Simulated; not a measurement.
With PBE in a plane-wave PAW code, FeBiO3 in the trigonal phase (R3c; Fe on 6a, Bi on 6a, O on 18b) relaxes to a = 5.620 Å, c = 14.035 Å. Its formation energy from the elements is -1.20 eV/atom, with no fitted shifts.

It is gapped at this level: 1.07 eV (smallest direct gap 1.07 eV). The valence maximum lies on the Γ–T line, 81 % of the way from Γ and the conduction minimum at T. Electrons at the band edge weigh 7.5, 7.5, 14 mₑ (principal values). The hole mass is 1.8, 4.9, 4.9 mₑ (principal values). The magnetic state found is antiferromagnetic.

The bulk modulus is 853 kbar.

The PBE relaxation kept the symmetry of its start, as lowered by the spin order. Magnetic state: antiferromagnetic, chosen from 4 collinear starts compared on coarse meshes (ties went to the first, and starts can fall back to one state), not a proven ground state. Textbook magnetic order: antiferromagnetic. No Hubbard U is applied. Point labels and valley counts follow the cell and symmetry of the run, lower than the named group. The references are the lowest solids computed at this level, not always the standard phases (solids in place of the gases). Spin–orbit coupling is left out wherever it is not named.

Potentials: the earlier of the program's two PAW sets.
